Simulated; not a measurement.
EuInPt4 in space group F-43m (No. 216; Eu on 4b, In on 4c, Pt on 16e), r²SCAN in a plane-wave PAW code, all energies at zero smearing, with the estimated change up to a 700 eV cutoff added, with one set of potentials and settings (totals compare only within such a set). Cell of 6 atoms (1 Eu, 1 In, 4 Pt): -64543.914 eV.

| element | reference phase | E (eV/atom) |
|---|---|---|
| Eu | P6_3/mmc, 2 atoms in the cell, spin-polarised | -8780.2119 |
| In | I4/mmm, 1 atoms in the cell | -5611.8204 |
| Pt | Fm-3m, 1 atoms in the cell | -12536.7848 |

Formation energy per atom, worked out: (-64543.914 − 1×(-8780.2119) − 1×(-5611.8204) − 4×(-12536.7848))/6 = -0.790 eV/atom (-76 kJ per mol of atoms), at 0 K, without zero-point energy or fitted corrections.

The workflow started from a Materials Project entry (that database holds measured and hypothetical structures alike); the Crystallography Open Database copy checked does not list it. With Eu and In taken as one species the cell has the higher symmetry Fd-3m, so it may be an ordered model of a mixed-site phase. Its standing as an ambient phase is unchecked. The cell was relaxed with r²SCAN under the symmetry of its start; whether a distortion lowers the energy is not shown. Spin order of the final state: ferromagnetic, the only order run, not a proven ground state. The 4f shell is in the valence, and the state reached may lie above the lowest one. Other orbital occupations within this spin state were not tried. No Hubbard U is applied. The references are the lowest solids computed at this level, not always the standard phases. Scalar-relativistic: spin–orbit coupling is off unless named, which matters more the heavier the elements.

Potentials: the later of the program's two PAW sets.
